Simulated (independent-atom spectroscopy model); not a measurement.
X-ray reflectivity of TiO₂ / Be / W / TiSi₂ / GaN

Simulated: specular X-ray reflectivity by Parratt recursion with Névot-Croce roughness and Henke factors; no beam divergence or background; θ is the grazing angle of incidence, not 2θ. Photon energy 8047.8 eV; layers from the top.

| layer | density (g/cm³) | thickness (nm) | roughness of its top (nm) |
| --- | --- | --- | --- |
| TiO₂ | 4.14 | 18 | 0.56 |
| Be | 1.6 | 32.3 | 0.82 |
| W | 17.05 | 3.99 | 0.98 |
| TiSi₂ | 3.77 | 2.07 | 0.37 |
| GaN | 6.15 | substrate | 0.69 |

```csv
θ (°),log₁₀ R
0.07,-0.01
0.09,-0.01
0.11,-0.02
0.13,-0.02
0.15,-0.03
0.17,-0.03
0.19,-0.04
0.21,-0.04
0.23,-0.06
0.25,-0.08
0.27,-0.84
0.29,-0.09
0.31,-0.17
0.33,-0.56
0.35,-0.47
0.37,-0.38
0.39,-0.68
0.41,-0.52
0.43,-0.42
0.45,-0.63
0.47,-1.02
0.49,-0.68
0.51,-0.60
0.53,-0.78
0.55,-0.96
0.57,-0.86
0.59,-0.90
0.61,-1.13
0.63,-1.10
0.65,-0.95
0.67,-1.02
0.69,-1.35
0.71,-1.46
0.73,-1.27
0.75,-1.30
0.77,-1.52
0.79,-1.60
0.81,-1.54
0.83,-1.68
0.85,-1.99
0.87,-1.92
0.89,-1.75
0.91,-1.88
0.93,-2.32
0.95,-2.47
0.97,-2.22
0.99,-2.30
1.01,-2.67
1.03,-2.73
1.05,-2.59
1.07,-2.85
1.09,-3.57
1.11,-3.02
1.13,-2.79
1.15,-3.09
1.17,-4.25
1.19,-3.37
1.21,-3.11
1.23,-3.41
1.25,-3.77
```

The reflectivity stays below one half from 0.33° on. Away from its ends the grid shows 13 minima deeper than 0.02 in log₁₀ R, and log₁₀ R is -3.8 at 1.25°. Above the critical angle this step would barely resolve the fastest fringes.
